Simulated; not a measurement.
BP2 as a free-standing sheet: computed properties

BP$_{2}$:
```
CELL_PARAMETERS angstrom
      4.56703     0.00000     0.00000
      0.00000     4.56703     0.00000
      0.00000     0.00000    30.00000
ATOMIC_POSITIONS crystal
  B  0.00000 0.00000 0.50000
  B  0.50000 0.50000 0.50000
  P  0.16707 0.66707 0.53309
  P  0.83293 0.33293 0.53309
  P  0.66707 0.83293 0.46691
  P  0.33293 0.16707 0.46691
```
The layer is periodic in x and y and isolated along z.

Method: the unnamed program at the PBE level (PAW). Lattice and atoms are relaxed at this level; other levels are named.

**Structure**

```json
{
 "In-plane lattice": "a = 4.567 Å",
 "distance_between_the_outermost_nuclei": "1.99 Å"
}
```

**Electronic structure**

```json
{
  "electronic_character": "metallic",
  "work_function": "5.14 eV"
}
```

**Phonons**

```json
{
  "highest_zone_centre_frequency": "663 cm^-1",
  "Dynamical stability at Γ": "no clearly imaginary mode"
}
```

Space group P-42_1m (buckled pentagonal (penta-graphene)-type). The layer was typed in or built on a layer type; whether it exists free-standing was not checked. The PBE relaxation kept the symmetry of its start. As this level gives no gap, phonon frequencies hold no LO–TO term and depend on the k-mesh and smearing (Fermi–Dirac, 0.1 eV here).

Potentials: the later of the program's two PAW sets.
